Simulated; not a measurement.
AlSiCN:
```xyz
8
Lattice="3.1258 0.0000 0.0000 -1.5629 2.7070 0.0000 0.0000 0.0000 9.9726" Properties=species:S:1:pos:R:3 pbc="T T T"
Al     0.0000     1.8047     9.9310
N      0.0000     1.8047     1.9695
Al     1.5629     0.9023     2.3493
N      1.5629     0.9023     4.3913
Si     0.0000     1.8047     5.0250
C      0.0000     1.8047     6.8311
Si     1.5629     0.9023     7.5556
C      1.5629     0.9023     9.3436
```

Relaxed with PBEsol. Special points in fractions of this cell's reciprocal vectors: Γ (0.000, 0.000, 0.000); M (0.500, 0.000, 0.000); K (0.333, 0.333, 0.000); A (0.000, 0.000, 0.500); L (0.500, 0.000, 0.500); H (0.333, 0.333, 0.500).

### Question
List the band energies nearest the Fermi level at these points for the unnamed program at the PBEsol level (PAW).

### Answer
In eV from the Fermi level; about four levels below and three above (degenerate sets whole), none deeper than 8.9 eV; points with the same levels are listed once.

| k | below | above |
|---|---|---|
| Γ | -2.04 -1.98 -1.98 -0.17 | 0.14 0.14 2.82 |
| M | -3.56 -3.20 -0.92 -0.13 | 2.22 2.59 3.64 |
| K | -5.08 -3.73 -2.70 -2.63 | 1.11 3.91 4.03 |
| A | -3.58 -3.58 -3.11 -1.98 -1.98 | 0.11 0.14 0.14 |
| L | -3.57 -3.04 -0.95 -0.21 | 2.10 2.16 3.51 |
| H | -4.38 -3.86 -3.06 -3.04 | 1.55 3.35 4.35 |

Space group P3m1. The start of the workflow was typed in or built on a structure type; the Crystallography Open Database copy checked does not list it. Whether it is the stable phase at ambient conditions was not checked. The PBEsol relaxation kept the symmetry of its start; of distortions, only those at the zone centre were tested.

Potentials: the earlier of the program's two PAW sets. The files were generated under PBE; for other functionals the program regenerates the frozen cores, and for LDA and PBEsol the local potential too.
